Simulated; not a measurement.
Ba (bcc, W type), conventional cell a = 4.8805 Å, b = 4.8805 Å, c = 4.8805 Å, α = 90.00°, β = 90.00°, γ = 90.00°. The calculation uses the primitive cell of 1 atom, to which meshes and values per cell refer.

Equation-of-state scan: isotropic scaling of the cell above, V₀ being its volume. Symmetry pins the atoms to their sites.

These are PBEsol (plane waves to 420 eV, PAW, scalar-relativistic) values and carry that method's errors. k mesh 14×14×14 (Γ-centred), Fermi-Dirac smearing 0.05 eV. Energies are smeared free energies. Compression counts positive. Ba was relaxed with its symmetry unable to fall. The relaxation of Ba began in Cmcm and ended in this group. ΔE is measured from the relaxed starting cell.

The scan covers V/V₀ from 0.900 to 1.100 in 11 points.

Task: What bulk modulus B₀ follows from a third-order Birch-Murnaghan fit?

Result: 9.2 GPa.

Task: What is the fitted pressure derivative B₀′?

Result: 2.9.

(A scan under strain: stresses follow from slopes of the energy per volume, elastic moduli from its curvatures.)
